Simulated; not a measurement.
**Property card for two-dimensional Ti₂COS**

Ti$_{2}$COS:
```
CELL_PARAMETERS angstrom
      3.10630     0.00000     0.00000
     -1.55315     2.69013     0.00000
      0.00000     0.00000    36.00000
ATOMIC_POSITIONS crystal
  O  0.00000 0.00000 0.43084
  Ti 0.33333 0.66667 0.45498
  C  0.66667 0.33333 0.49179
  Ti 0.00000 0.00000 0.52487
  S  0.33333 0.66667 0.56916
```
The layer is periodic in x and y and isolated along z.

Method: PBE (plane waves, PAW). Lattice and atoms are relaxed at this level; other levels are named.

Structure:

| Property | Value |
|---|---|
| In-plane lattice | a = 3.106 Å |
| Distance between the outermost nuclei | 4.98 Å |

Electronic structure:

| Property | Value |
|---|---|
| Electronic character | metallic |
| Work function | 5.92 from the upper, 5.44 eV from the lower vacuum level |
| Step of the vacuum level across the layer | 0.48 eV |

Phonons:

| Item | Value |
|---|---|
| Highest zone-centre frequency | 669 cm⁻¹ |
| Dynamical stability at Γ | no clearly imaginary mode |

Space group P3m1 (Janus MXene-type). The layer was typed in or built on a layer type; whether it exists free-standing was not checked. Symmetry was held in the PBE relaxation. No spin polarisation was allowed. Without spin polarisation and U, an open-shell compound can come out a false metal. As this level gives no gap, phonon frequencies hold no LO–TO term and depend on the k-mesh and smearing (Fermi–Dirac, 0.1 eV here).

Potentials: the later of the program's two PAW sets.
